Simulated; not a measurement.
NaNbO$_{3}$:
```cif
data_NaNbO3
_chemical_formula_sum 'Na1 Nb1 O3'
_space_group_name_H-M_alt 'Pm-3m'
_space_group_IT_number 221
_space_group_name_Hall '-P 4 2 3'
_cell_length_a 3.97618
_cell_length_b 3.97618
_cell_length_c 3.97618
_cell_angle_alpha 90.000
_cell_angle_beta 90.000
_cell_angle_gamma 90.000
loop_
_atom_site_label
_atom_site_type_symbol
_atom_site_symmetry_multiplicity
_atom_site_Wyckoff_symbol
_atom_site_fract_x
_atom_site_fract_y
_atom_site_fract_z
_atom_site_occupancy
Na1 Na 1 a 0.00000 0.00000 0.00000 1
Nb1 Nb 1 b 0.50000 0.50000 0.50000 1
O1 O 3 c 0.00000 0.50000 0.50000 1
```

Relaxed with PBE.

Task: Give the optical modes at the zone centre with their infrared and Raman activity from DFPT, PBE (plane waves, PAW).

Result: Transverse frequencies, without the LO–TO term; a row sums one degenerate level.

| ω (cm⁻¹) | degeneracy | IR ((D/Å)²/amu) | Raman (Å⁴/amu) | activity | symmetry |
|---|---|---|---|---|---|
| 200i | 3 | 235.05 | 0 | IR | T1u |
| 108 | 3 | 1.15 | 0 | IR | T1u |
| 174 | 3 | 0.00 | 0 | silent | T2u |
| 510 | 3 | 91.56 | 0 | IR | T1u |

Task: How high does the top mode go among those that the LO–TO term moves?

Result: 827 cm⁻¹ for q along x.

This is a known high-temperature phase of the composition, computed here at zero pressure and temperature. The PBE relaxation kept the symmetry of its start. At this level the phase is dynamically unstable (imaginary phonons). No spin polarisation was allowed.

Potentials: the later of the program's two PAW sets.
